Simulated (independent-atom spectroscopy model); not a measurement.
## X-ray reflectivity of Hf / NiO / SrTiO₃

Simulated: specular X-ray reflectivity by Parratt recursion with Névot-Croce roughness and Henke factors; no beam divergence or background; θ is the grazing angle of incidence, not 2θ. Photon energy 17479.3 eV; layers from the top.

```
 layer  density (g/cm³)  thickness (nm)  roughness of its top (nm)
    Hf            12.71              19                       0.99
   NiO             5.85            3.05                       0.47
SrTiO₃             5.12       substrate                       0.35
```

(θ (°), log₁₀ R): (0.070, -0.03), (0.090, -0.04), (0.110, -0.05), (0.130, -0.07), (0.150, -0.08), (0.170, -0.11), (0.190, -0.16), (0.210, -0.31), (0.230, -0.85), (0.250, -1.12), (0.270, -1.22), (0.290, -1.79), (0.310, -2.10), (0.330, -1.89), (0.350, -2.02), (0.370, -2.50), (0.390, -3.11), (0.410, -2.72), (0.430, -2.59), (0.450, -2.80), (0.470, -3.54), (0.490, -4.10), (0.510, -3.25), (0.530, -3.14), (0.550, -3.42), (0.570, -4.32), (0.590, -4.27), (0.610, -3.68), (0.630, -3.64), (0.650, -3.94), (0.670, -4.55), (0.690, -4.43), (0.710, -4.13), (0.730, -4.16), (0.750, -4.44), (0.770, -4.83), (0.790, -4.81), (0.810, -4.68), (0.830, -4.74), (0.850, -5.00), (0.870, -5.32), (0.890, -5.40), (0.910, -5.37), (0.930, -5.43), (0.950, -5.63), (0.970, -5.87), (0.990, -6.01), (1.010, -5.99), (1.030, -5.95), (1.050, -5.97)

The reflectivity stays below one half from 0.21° on. Away from its ends the grid shows 8 minima deeper than 0.02 in log₁₀ R, and log₁₀ R is -6.0 at 1.05°.
